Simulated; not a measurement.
Input:

Input:
```yaml
crystal:
  lattice:
    - [10.4029784195, 0.0, 0.0]
    - [0.0, 3.4865098019, 0.0]
    - [0.0, 0.0, 3.7717726237]
  atoms:
    - { symbol: Zr, position: [0.8801722796, 0.75, 0.7512357911] }
    - { symbol: Zr, position: [0.1198277204, 0.25, 0.2487642089] }
    - { symbol: Zr, position: [0.6198277204, 0.25, 0.2512357911] }
    - { symbol: Zr, position: [0.3801722796, 0.75, 0.7487642089] }
    - { symbol: O, position: [0.2159469673, 0.75, 0.3870026695] }
    - { symbol: O, position: [0.7840530327, 0.25, 0.6129973305] }
    - { symbol: O, position: [0.2840530327, 0.25, 0.8870026695] }
    - { symbol: O, position: [0.7159469673, 0.75, 0.1129973305] }
    - { symbol: O, position: [0.4725397974, 0.75, 0.2588168169] }
    - { symbol: O, position: [0.5274602026, 0.25, 0.7411831831] }
    - { symbol: O, position: [0.0274602026, 0.25, 0.7588168169] }
    - { symbol: O, position: [0.9725397974, 0.75, 0.2411831831] }
kpoints:
  mp_grid: { grid: [3, 8, 7] }
hamiltonian:
  xc: r2scan
  pseudopotentials: { kind: paw }
scf:
  occupations: { method: gaussian, width: 0.01 }
relax:
  f_tol: 0.01
  max_steps: 60
  cell: { stress_tol: 0.03 }
output: { eigenvalues: true }
```

Output (shortened):

```
Pseudopotential: Zr, paw, valence charge 12
Pseudopotential: O, paw, valence charge 6
Functional definition: r2SCAN
Crystal: 12 atoms, lattice volume = 136.803 Å³
Basis set: ecut = 500 eV, 3485 PW (Γ), exchange–correlation on 320×108×120 points (64 copies of the dense FFT grid, shifted against one another)
Bands: 60, of which v1, the nominal top of the filled ones, is band 48 counted from 1 (47 counted from 0)
Symmetry: 8 space group operations
Space group: Pnma (ITA 62), of the structure as read, at distance tolerance 5.2e-5 Å
k-points: 40 of 168
SCF iter   1: F=—  HF=-21352.335613 eV  |F-HF|=—  |Δ(HF+E_count)|=         —  Δρ=1.51e-2  dr2=3.77e-1  dr2_τ=7.52e-1  ethr=1.77e-3  ⟨swp⟩=6.2  Hψ=8499  notcnv=0  defer=26
preconditioner: auto → Resta (q_TF=auto, 2.572 Å⁻¹)
SCF iter   2: F=—  HF=-21352.560327 eV  |F-HF|=—  |Δ(HF+E_count)|=   2.25e-1  Δρ=6.70e-3  dr2=2.61e-2  dr2_τ=1.42e-2  ethr=3.93e-4  ⟨swp⟩=2.0  Hψ=4277  notcnv=0  defer=227
SCF iter   3: F=—  HF=-21352.559871 eV  |F-HF|=—  |Δ(HF+E_count)|=   4.56e-4  Δρ=2.86e-3  dr2=5.62e-3  dr2_τ=7.63e-4  ethr=2.72e-5  ⟨swp⟩=2.5  Hψ=4335  notcnv=0  defer=227
SCF iter   4: F=—  HF=-21352.559988 eV  |F-HF|=—  |Δ(HF+E_count)|=   1.17e-4  Δρ=4.92e-4  dr2=1.83e-4  dr2_τ=3.96e-5  ethr=5.86e-6  ⟨swp⟩=2.8  Hψ=4103  notcnv=0  defer=227
SCF iter   5: F=—  HF=-21352.560035 eV  |F-HF|=—  |Δ(HF+E_count)|=   4.70e-5  Δρ=2.16e-4  dr2=5.23e-5  dr2_τ=9.87e-6  ethr=1.91e-7  ⟨swp⟩=2.0  Hψ=3613  notcnv=0  defer=227
SCF iter   6: F=—  HF=-21352.560035 eV  |F-HF|=—  |Δ(HF+E_count)|=   4.98e-8  Δρ=4.92e-5  dr2=2.40e-6  dr2_τ=2.93e-7  ethr=5.44e-8  ⟨swp⟩=2.0  Hψ=3386  notcnv=0  defer=227
SCF iter   7: F=—  HF=-21352.560036 eV  |F-HF|=—  |Δ(HF+E_count)|=   8.30e-7  Δρ=2.30e-5  dr2=7.12e-7  dr2_τ=4.63e-8  ethr=2.50e-9  ⟨swp⟩=2.0  Hψ=3897  notcnv=0  defer=227
SCF iter   8: F=-21352.560035 eV  HF=-21352.560035 eV  |F-HF|=3.63e-9  |Δ(HF+E_count)|=   1.16e-7  Δρ=3.03e-6  dr2=9.95e-9  dr2_τ=9.68e-10  ethr=1.04e-10  ⟨swp⟩=10.1  Hψ=10910  notcnv=0
SCF 1 converged in 8 iterations: F = -21352.560035 eV  dr2 = 9.95e-9
relax step   1: F+E_penalty+E_count = -21352.56003541 eV  Δ(F+E_penalty+E_count) = +0.000e0 eV  max|allowed force component| = 2.101e-3 eV/Å  Δτ_max = 0.0000 Å  P = +0.017 GPa  Ω = 136.803 Å³  (8 SCF iters, dr2 threshold 1.00e-7 eV, accepted)
Crystal: 12 atoms, lattice volume = 136.803 Å³
iter 1 solved again at ethr=1.22e-8 eV; its pass at ethr=3.10e-3 eV (dr2=1.17e-5 eV) is discarded
SCF iter   1: F=—  HF=-21352.560036 eV  |F-HF|=—  |Δ(HF+E_count)|=         —  Δρ=2.97e-6  dr2=9.58e-9  dr2_τ=9.92e-10  ethr=1.22e-8  ⟨swp⟩=4.4  Hψ=17178  notcnv=0
preconditioner: auto → Resta (q_TF=auto, 2.572 Å⁻¹)
SCF iter   2: F=—  HF=-21352.560035 eV  |F-HF|=—  |Δ(HF+E_count)|=   5.69e-7  Δρ=1.10e-6  dr2=1.25e-9  dr2_τ=3.41e-10  ethr=9.98e-12  ⟨swp⟩=2.7  Hψ=4438  notcnv=0
SCF iter   3: F=—  HF=-21352.560035 eV  |F-HF|=—  |Δ(HF+E_count)|=  5.89e-10  Δρ=6.02e-7  dr2=4.54e-10  dr2_τ=6.09e-11  ethr=1.30e-12  ⟨swp⟩=2.5  Hψ=3481  notcnv=0
SCF iter   4: F=-21352.560035 eV  HF=-21352.560035 eV  |F-HF|=1.09e-11  |Δ(HF+E_count)|=  1.93e-10  Δρ=1.46e-7  dr2=2.13e-11  dr2_τ=2.38e-12  ethr=1.00e-12  ⟨swp⟩=3.2  Hψ=9952  notcnv=0
SCF 2 converged in 4 iterations: F = -21352.560035 eV  dr2 = 2.13e-11
relax step   2: F+E_penalty+E_count = -21352.56003542 eV  Δ(F+E_penalty+E_count) = -4.035e-9 eV  max|allowed force component| = 2.091e-3 eV/Å  Δτ_max = 0.0000 Å  P = +0.017 GPa  Ω = 136.803 Å³  stress off target by 2.97e-2 GPa  SCF on the basis re-selected at …
basis re-selected at this cell: Δ(F+E_penalty+E_count) = -4.035e-9 eV, ΔP =  0.000 GPa vs the last step
the relaxation is at rest under the 8 symmetry operations that the run kept from its start: a minimum is not shown …
SCF converged after 4 iterations
Stability not checked: this state was not tested for a lower state beside it, because too few of the mixer's solves of this state at the end of the SCF gave a …
Free energy (F): -21352.560035 eV
Harris-Foulkes:  -21352.560035 eV  (|F-HF|=1.09e-11)
Internal energy: -21352.560035 eV  (E = F + TS)
E sigma→0 (E₀):  -21352.560035 eV
Fermi energy:    12.733937 eV
--- Per-component energies (eV) ---
  E_band       = -387.517645
  E_kinetic    = 2755.563129
  E_local      = -4754.041281  (includes V_loc(G=0)·N_el)
  E_nonlocal   = 678.633148
  E_hartree    = 1572.237180
  E_xc         = -1221.494834
  E_vxc        = -1704.444059  (∫ρ·V_xc dr)
  E_paw        = -13158.435780  (= ΣΔE_a)
  E_vpaw       = -611.441283  (= ΣTr[D̂ρ^β])
  E_aug_tail   = 0.008334  (compensation charges beyond the density's cutoff)
  E_vtau       = 103.730055  (kinetic-family band-sum trace: ∫τ·v_τ [+ j·A + Jᵃ·Aᵃ] dr)
  E_ewald      = -7224.115440
  E_core_change = -0.914494  (= ΣΔE_core)
  E_smearing   =  0.000000  (= −TS)
  E_closure    =  0.000000  (closes the sum)
  Σ components = -21352.560035   (vs F -21352.560035, Δ=0.00e0)
  [band-id]    e_kinetic+e_local+e_nonlocal+2·e_hartree+e_vxc+e_vpaw+e_augmentation_tail+e_vtau = -387.517595   (vs E_band -387.517645, Δ=5.04e-5)
--- Forces (eV/Å), atoms counted from 1 ---
  atom   1  Zr    -0.00149624     0.00000000     0.00147015
  atom   2  Zr     0.00149624     0.00000000    -0.00147015
  atom   3  Zr     0.00149624     0.00000000     0.00147015
  atom   4  Zr    -0.00149624     0.00000000    -0.00147015
  atom   5  O     -0.00096985     0.00000000     0.00012897
  atom   6  O      0.00096985     0.00000000    -0.00012897
  atom   7  O      0.00096985     0.00000000     0.00012897
  atom   8  O     -0.00096985     0.00000000    -0.00012897
  atom   9  O     -0.00209080     0.00000000    -0.00059959
  atom  10  O      0.00209080     0.00000000     0.00059959
  atom  11  O      0.00209080     0.00000000    -0.00059959
  atom  12  O     -0.00209080     0.00000000     0.00059959
  max |Σ_I F_I| component: 5.42e-19 eV/Å
--- Stress (GPa, compression-positive) ---
        0.022288       0.000000       0.000000
        0.000000       0.029673       0.000000
        0.000000       0.000000       0.000057
  P = ⅓ Tr σ = 0.0173 GPa (0.173 kbar)
--- Band table (eV; the first three rows and the last of 40) ---
  k-point 0: bands = ["-38.3066", "-38.2856", "-38.2727", "-38.2516", "-16.1794", "-15.9037", "-15.8329", "-15.6861", "-15.6187", "-15.5913", "-15.5751", "-15.5169", "-15.4959", "-15.4856", "-15.4700", "-15.4370", "-7.8661", "-7.1638", "-6.7409", "-6.6737", …
  k-point 1: bands = ["-38.3021", "-38.2831", "-38.2714", "-38.2524", "-16.1451", "-15.9735", "-15.8617", "-15.7574", "-15.6216", "-15.5809", "-15.5663", "-15.5574", "-15.5137", "-15.4948", "-15.4910", "-15.4418", "-7.6941", "-7.1463", "-6.7314", "-6.5791", …
  k-point 2: bands = ["-38.2903", "-38.2771", "-38.2690", "-38.2558", "-16.0997", "-16.0760", "-15.9553", "-15.8797", "-15.7383", "-15.6047", "-15.5881", "-15.5426", "-15.5230", "-15.5060", "-15.4928", "-15.4563", "-7.2747", "-7.1025", "-6.8055", "-6.4079", …
  k-point 39: bands = ["-38.2450", "-38.2450", "-38.2450", "-38.2450", "-16.2063", "-16.2063", "-16.1426", "-16.1426", "-15.8229", "-15.8229", "-15.7564", "-15.7564", "-15.6244", "-15.6244", "-15.6165", "-15.6165", "-6.5232", "-6.5232", "-6.4204", "-6.4204", …
--- Relaxed structure (1 steps of the walk, 1 accepted, 1 SCFs on fresh bases) ---
  F+E_penalty+E_count = -21352.56003542 eV   max|allowed force component| = 2.091e-3 eV/Å   (the final SCF, on the basis selected at the relaxed cell)
  cell:  # Å, volume = 136.8025 Å³
    - [10.4029784195, 0.0, 0.0]
    - [0.0, 3.4865098019, 0.0]
    - [0.0, 0.0, 3.7717726237]
  atoms:
    - { symbol: Zr, position: [0.8801722796000001, 0.7500000000000001, 0.7512357910999999] }
    - { symbol: Zr, position: [0.1198277204, 0.25000000000000006, 0.24876420889999998] }
    - { symbol: Zr, position: [0.6198277204, 0.25000000000000006, 0.2512357911] }
    - { symbol: Zr, position: [0.38017227960000005, 0.7500000000000001, 0.7487642088999998] }
    - { symbol: O, position: [0.2159469673, 0.7500000000000001, 0.3870026695] }
    - { symbol: O, position: [0.7840530327000002, 0.25000000000000006, 0.6129973305] }
    - { symbol: O, position: [0.2840530327, 0.25000000000000006, 0.8870026694999998] }
    - { symbol: O, position: [0.7159469673, 0.7500000000000001, 0.11299733049999999] }
    - { symbol: O, position: [0.4725397974000001, 0.7500000000000001, 0.2588168169] }
    - { symbol: O, position: [0.5274602026000001, 0.25000000000000006, 0.7411831831] }
    - { symbol: O, position: [0.027460202600000004, 0.25000000000000006, 0.7588168169] }
    - { symbol: O, position: [0.9725397974, 0.7500000000000001, 0.2411831831] }
```

Cost: around 80 core-seconds (rough) on shared cores.

The workflow started from a Materials Project entry (that database holds measured and hypothetical structures alike); the Crystallography Open Database copy checked does not list it. It is not the phase usual at ambient conditions (space group No. 14). Symmetry was held in the r²SCAN relaxation; whether a distortion lowers the energy is not shown. The run is not spin-polarised. Spin–orbit coupling is left out wherever it is not named.

Potentials: the later of the program's two PAW sets.

The program is a plane-wave DFT code.
